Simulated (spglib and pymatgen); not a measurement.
**SrHfO3 in I4/mcm**

```cif
data_Hf4O12Sr4
_chemical_formula_sum 'Sr4 Hf4 O12'
_space_group_name_H-M_alt 'I4/mcm'
_space_group_IT_number 140
_space_group_name_Hall '-I 4 2c'
_cell_length_a 5.72798
_cell_length_b 5.72798
_cell_length_c 8.26587
_cell_angle_alpha 90.000
_cell_angle_beta 90.000
_cell_angle_gamma 90.000
loop_
_atom_site_label
_atom_site_type_symbol
_atom_site_symmetry_multiplicity
_atom_site_Wyckoff_symbol
_atom_site_fract_x
_atom_site_fract_y
_atom_site_fract_z
_atom_site_occupancy
Sr1 Sr 4 b 0.00000 0.50000 0.25000 1
Hf1 Hf 4 c 0.00000 0.00000 0.00000 1
O1 O 8 h 0.30159 0.19841 0.00000 1
O2 O 4 a 0.00000 0.00000 0.25000 1
```

### Question
What layers does a cut along (101) meet, and what is the surface unit cell?

### Answer
Surface mesh 5.728 Å × 5.787 Å, angle 119.7°, area 28.80 Å². The stacking repeats (up to a lateral shift) every 4.708 Å. Layers (atoms within 0.1 Å grouped), per mesh:

```json
[
 {"layer": "1", "height (Å)": "0.00", "atoms": "O", "formal charge": "-2", "gap to next (Å)": "0.24"},
 {"layer": "2", "height (Å)": "0.24", "atoms": "O Sr", "formal charge": "0", "gap to next (Å)": "0.24"},
 {"layer": "3", "height (Å)": "0.49", "atoms": "O", "formal charge": "-2", "gap to next (Å)": "0.93"},
 {"layer": "4", "height (Å)": "1.42", "atoms": "Hf", "formal charge": "+4", "gap to next (Å)": "0.93"},
 {"layer": "5", "height (Å)": "2.35", "atoms": "O", "formal charge": "-2", "gap to next (Å)": "0.24"},
 {"layer": "6", "height (Å)": "2.60", "atoms": "O Sr", "formal charge": "0", "gap to next (Å)": "0.24"},
 {"layer": "7", "height (Å)": "2.84", "atoms": "O", "formal charge": "-2", "gap to next (Å)": "0.93"},
 {"layer": "8", "height (Å)": "3.77", "atoms": "Hf", "formal charge": "+4", "gap to next (Å)": "0.93"}
]
```

With formal charges Sr +2, Hf +4, O -2: the layers are charged, but a repeat unit that starts at layer 2 has no dipole, Tasker type II (non-polar for that cut).

Structure: Materials Project mp-3721, relaxed with DFT. By spglib and pymatgen, symprec 0.01 Å.
